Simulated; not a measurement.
The cell whose phonons are given is a generated cell of Mo: the first start was made by placing the elements on the sites of a structure type, and the end was not matched to a known phase here, so it may be hypothetical. Known forms of Mo include space group No. 229.

Phonons of a relaxed structure of Mo by density-functional perturbation theory (low response-accuracy setting, no LO–TO term) at Γ and zone-boundary points with q components 0 or ½ of the primitive reciprocal vectors. All values below come from PBEsol (plane waves to 420 eV, PAW, scalar-relativistic). Γ-centred k-mesh 20×20×20, Fermi–Dirac smearing 0.05 eV. The values are rounded to 5 cm⁻¹; in metals and narrow-gap cells they move by 10 % and more with mesh and smearing.

```xyz
2
Lattice="0.0000 2.6826 4.4274 1.3120 0.0000 4.4274 1.3120 2.6826 0.0000" Properties=species:S:1:pos:R:3 pbc="T T T"
Mo     0.6560     1.3413     2.2137
Mo     0.0000     0.0000     0.0000
```

Space group Fddd (No. 70), AFLOW prototype A_oF8_70_a.

```
q            wavenumbers (cm⁻¹; i marks imaginary)
-----------  -------------------------------------
Γ                            0 (×3), 140, 165, 230
L (½, 0, 0)           140, 170, 180, 205, 225, 255
Z (½, ½, 0)            70 (×2), 115 (×2), 195 (×2)
Y (½, 0, ½)           105 (×2), 160 (×2), 255 (×2)
```

No instability shows at these points (nothing beyond 15i cm⁻¹, the threshold used here). Other wavevectors were not sampled, so this does not prove stability.

No spin polarisation in the result.
